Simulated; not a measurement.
C:
Space group C2/c (No. 15); a = 4.6109 Å, b = 9.1482 Å, c = 3.5976 Å, α = 90.00°, β = 115.58°, γ = 90.00°

```csv
atom,site,symmetry,x,y,z
C,8f,1,0.0195,0.1956,0.0515
C,8f,1,0.2379,0.3313,0.1213
```
(The calculation used a cell of 8 atoms; values per cell refer to that cell.)

Relaxed at zero pressure with PBEsol (plane waves, PAW).

Question: The volume is lowered by 3 % and shape and atoms relax at that volume. What pressure results, and how do the axes share the change?

Answer: 0.5 GPa; a -0.1 %, b -2.8 %, c 0.0 %; the energy rises by 0 meV/atom.

Question: The gap sampled on the k-mesh is 0.19 eV before. And after?

Answer: 0.16 eV.

Question: Give the new structure.

Answer: 
Space group C2/c (No. 15); a = 4.605 Å, b = 8.890 Å, c = 3.596 Å, α = 90.00°, β = 115.60°, γ = 90.00°

| atom | site | symmetry | x | y | z |
|---|---|---|---|---|---|
| C | 8f | 1 | 0.0194 | 0.1940 | 0.0515 |
| C | 8f | 1 | 0.2376 | 0.3337 | 0.1211 |

The phase is kept; no other phase was compared at this pressure.

The start of the workflow was typed in or built on a structure type; neither database checked (COD, Materials Project) lists it. It is not the phase usual at ambient conditions (space group No. 194, 227). Symmetry was held in the PBEsol relaxation. At this level the phase is mechanically unstable. It consists of puckered carbon sheets stacked along b, and the squeeze mostly closes the gaps between them. PBEsol without a dispersion correction lacks the long-range van der Waals attraction between sheets, so the pressure and the softness along b are those of this level only. The volume moved by 100 % from the start of the relaxation.

Potentials: the earlier of the program's two PAW sets. The files were generated under PBE; for other functionals the program regenerates the frozen cores, and for LDA and PBEsol the local potential too.
